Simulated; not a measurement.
An input:

Input:
```yaml
crystal:
  lattice:
    - [1.6084512424, -4.9165296649, 0.0]
    - [1.6084512424, 4.9165296649, 0.0]
    - [0.0, 0.0, 4.0420649098]
  atoms:
    - { symbol: Hf, position: [0.8607708626, 0.1392291374, 0.75] }
    - { symbol: Hf, position: [0.1392291374, 0.8607708626, 0.25] }
    - { symbol: Ni, position: [0.5838784372, 0.4161215628, 0.75] }
    - { symbol: Ni, position: [0.4161215628, 0.5838784372, 0.25] }
kpoints:
  mp_grid: { grid: [13, 13, 10] }
hamiltonian:
  xc: r2scan
  pseudopotentials: { kind: paw }
scf:
  occupations: { method: gaussian, width: 0.1 }
relax:
  f_tol: 0.01
  max_steps: 60
  cell: { stress_tol: 0.015 }
output: { eigenvalues: true }
```

**Question.** How many symmetry operations and irreducible k-points will the run report?

**Answer.** 8 operations, 294 of 1690 k-points.

**Question.** With a cutoff of 500 eV, how many plane waves at Γ?

**Answer.** 1623.

It took about 12 core-minutes (a rough figure) on shared server cores.

Space group Cmcm. The workflow started from a Materials Project entry (that database holds measured and hypothetical structures alike); the Crystallography Open Database copy checked does not list it. Whether it is the stable phase at ambient conditions was not checked. The cell was relaxed with r²SCAN under the symmetry of its start; whether a distortion lowers the energy is not shown. No spin polarisation was allowed. Scalar-relativistic: spin–orbit coupling is off unless named, which matters more the heavier the elements.

Potentials: the later of the program's two PAW sets.

The program is a plane-wave DFT code.
